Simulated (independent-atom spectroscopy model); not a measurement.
# Electron backscattering and penetration of CeScSb

Material: CeScSb, density 6.155 g/cm³ (from a DFT-relaxed cell). Monte Carlo simulation with 6000 electron tracks, free-atom Dirac elastic cross sections and the Joy-Luo stopping power; no straggling, secondaries or channelling.

Input settings:

```yaml
task: "sem"
elements: ["Ce", "Sc", "Sb"]
counts: [1, 1, 1]
density: 6.155   # g/cm^3
beam_energy: [2, 5, 7]   # keV
tilt: 0   # deg
```

Beam tilt 0° from the normal.

```csv
beam (keV),backscatter coefficient,mean exit energy / beam energy,depth holding 99 % of tracks (nm),median deposition depth (nm),radius holding 90 % of exits (nm)
2,0.38,0.71,51,14,23
5,0.37,0.73,180,53,89
7,0.39,0.73,300,88,150
```

Run: 0.47 s of CPU time on 1 thread of Intel(R) Xeon(R) Processor @ 2.60GHz (shared host), peak memory 0.87 GiB.
